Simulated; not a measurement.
# CdTe: symmetry broken, then relaxed

These are results of DFT PBE, scalar-relativistic, plane waves, PAW, not measurements. Settings: plane waves to 420 eV, k-mesh 6×6×4 (Γ-centred), Gaussian smearing 0.05 eV. No spin polarisation. Energies are free energies at this smearing, counted from the undisturbed cell; pressure is positive in compression.

Reference structure (relaxed at this level; this wurtzite form isn't the usual structure):

```
Cd Te
1.0
     2.33826   -4.04665    0.00000
     2.33826    4.04665    0.00000
     0.00000    0.00000    7.66661
Cd Te
2 2
Direct
  0.83371 0.16629 0.00024
  0.16629 0.83371 0.50024
  0.16710 0.83290 0.87476
  0.83290 0.16710 0.37476
```

The atoms are displaced (Å, in the unstrained cell):

```csv
atom,ux,uy,uz
Cd1,-0.084,0.461,-0.156
Cd2,-0.094,-0.121,-0.048
Te3,0.220,-0.348,-0.028
Te4,-0.042,0.008,0.232
```

Cell and atoms are then relaxed.

Q: Does the relaxation return to the undisturbed structure?

A: Yes (up to a choice of domain or origin): same space group and volume, and an energy 0.0 meV/atom from it. The disturbance itself cost 475.0 meV/atom. The final space group reads P6_3mc (tolerance 0.05 Å) and the volume changes by 0.02 %.

Final structure:

```yaml
crystal:
  lattice:
    - [2.33867, -4.05151, 0.00071]
    - [2.33581, 4.04985, -0.00064]
    - [0.00012, -0.00128, 7.66380]
  atoms:
    - { symbol: Cd, position: [0.83358, 0.16817, 0.00021] }
    - { symbol: Cd, position: [0.16636, 0.83185, 0.50020] }
    - { symbol: Te, position: [0.16703, 0.83488, 0.87479] }
    - { symbol: Te, position: [0.83303, 0.16511, 0.37479] }
```

The relaxation, step by step (energy from the first step; small jumps at an unchanged geometry come where the plane waves are selected anew for the new cell):

```csv
step,ΔE (meV/atom),largest force component (eV/Å),pressure (GPa)
1,0.0,6.319,5.97
2,-354.5,0.929,1.10
3,-444.0,0.755,0.54
4,-474.9,0.019,-0.03
5,-475.0,0.002,0.00
6,-475.0,0.002,0.00
```

Cost: 3 runs of about 6.5 core-minutes in all, on Arm Neoverse V1 (shared hosts).